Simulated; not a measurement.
Trial structure of CuSn, not yet relaxed:

```
CELL_PARAMETERS angstrom
3.08384 0.00000 0.00000
0.00000 3.17138 0.00000
0.00000 0.00000 4.17661
ATOMIC_POSITIONS crystal
Cu 0.00000 0.00000 0.00000
Sn 0.50000 0.50000 0.50000
```

All numbers below come from DFT PBE, scalar-relativistic, plane waves, PAW. Settings: cutoff 420 eV, Γ-centred mesh 6×6×4 on the computed 2-atom cell, Gaussian smearing of 0.10 eV; no spin polarisation.

Formation energies are uncorrected and refer to the elements' standard structures at the same level. The references include grey tin.

Q: Estimate its pressure, forces and energy as it stands.

A: The pressure is -4.6 GPa (the mean over three directions, positive in compression), the largest force is 0.00 eV/Å (symmetry fixes the atoms), and the energy is +0.23 eV/atom against the elements. The shortest distance is 3.04 Å.

Q: How much does it gain on relaxing, and where does it end?

A: Relaxing gains under 0.1 eV/atom (the start's value is from the coarse mesh, so the gain is rough) in 20 ionic steps and ends at +0.21 eV/atom on the finer mesh. The symmetry goes from Pmmm (No. 47) to Pm-3m (No. 221). The end has the caesium chloride type. The volume per atom shrinks by 6.2 %, from 20.4 to 19.2 Å³. The shortest distance goes from 3.04 Å (Cu–Sn) to 2.92 Å (Cu–Sn). Conventional cell: a = 3.371 Å. Cu has 8 Sn at 2.92 Å and 6 Cu at 3.37 Å; around Sn lie 8 Cu at 2.92 Å and 6 Sn at 3.37 Å.

The last run used a 16×16×16 mesh for its 2-atom cell and Gaussian smearing of 0.10 eV. The relaxation can't lower the symmetry of the start. A structure relaxed within its symmetry needn't be a true minimum. Another cell of CuSn relaxed alike, in R-3m, lies 62 meV/atom lower, so this cell isn't the stable form at this level.

Wall time of the runs with 2 atoms in the input, where recorded: PBE single point, 1.2 s; PBE cell relaxation (4 runs), 5 s to 5.7 min each. They ran on one thread of Intel Xeon Platinum 8488C (Sapphire Rapids). Launch command: `dft run input.yaml --threads 1 --pin off --max-ram 2560MiB --backend cpu --events-out ev --progress --plain --runs-dir out`. Each time covers all that its run computed. The hosts were shared, so the times are rough. The program was a development build.
